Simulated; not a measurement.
SrIr2 (cubic Laves, MgCu2 type)

```yaml
crystal:
  lattice:
    - [0.00000, 3.87294, 3.87294]
    - [3.87294, 0.00000, 3.87294]
    - [3.87294, 3.87294, 0.00000]
  atoms:
    - { symbol: Sr, position: [0.75000, 0.75000, 0.75000] }
    - { symbol: Sr, position: [0.50000, 0.50000, 0.50000] }
    - { symbol: Ir, position: [0.12500, 0.62500, 0.12500] }
    - { symbol: Ir, position: [0.12500, 0.12500, 0.12500] }
    - { symbol: Ir, position: [0.62500, 0.12500, 0.12500] }
    - { symbol: Ir, position: [0.12500, 0.12500, 0.62500] }
```

E(V) scan at fixed shape, V₀ the volume above. Symmetry pins the atoms to their sites.

Method: PBE (plane waves to 420 eV, PAW, scalar-relativistic). k mesh 11×11×11 (Γ-centred), Fermi-Dirac smearing 0.05 eV. Compression counts positive. Spin-orbit coupling is left out, though Ir is heavy. SrIr2 is run without spin polarisation. SrIr2 was relaxed with its symmetry unable to fall.

At one point of the scan the stress tensor (GPa) is:

```
   -6.8      0.0      0.0
    0.0     -6.8      0.0
    0.0      0.0     -6.8
```

**Question.** Which point is it?
(A) V/V₀ = 1.053
(B) V/V₀ = 1.160
(C) V/V₀ = 1.107
(D) V/V₀ = 1.027

**Answer.** A, V/V₀ = 1.053

(Under strain, the slope of the energy per volume gives the stress and its curvature an elastic modulus.)
